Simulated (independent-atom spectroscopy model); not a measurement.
Ion backscattering of K₅La₄Si₄O₁₆F

Material: K₅La₄Si₄O₁₆F, density 4.277 g/cm³ (from a DFT-relaxed cell). Simulated ion backscattering from a thin film (Rutherford cross sections with L'Ecuyer screening, mean atomic weights, no energy loss or resonances); ideal resolution, and atoms about as light as the ion give no peak.

Conditions: 2 MeV ⁴He ions, scattering angle 120°.

```tsv
energy (keV)	assignment	relative intensity	kinematic factor	cross section (b/sr)
927	O	7.4	0.4635	0.137
1052	F	0.60	0.5258	0.177
1300	Si	6.0	0.6500	0.440
1469	K	13.9	0.7347	0.820
1834	La	100.0	0.9172	7.40
```
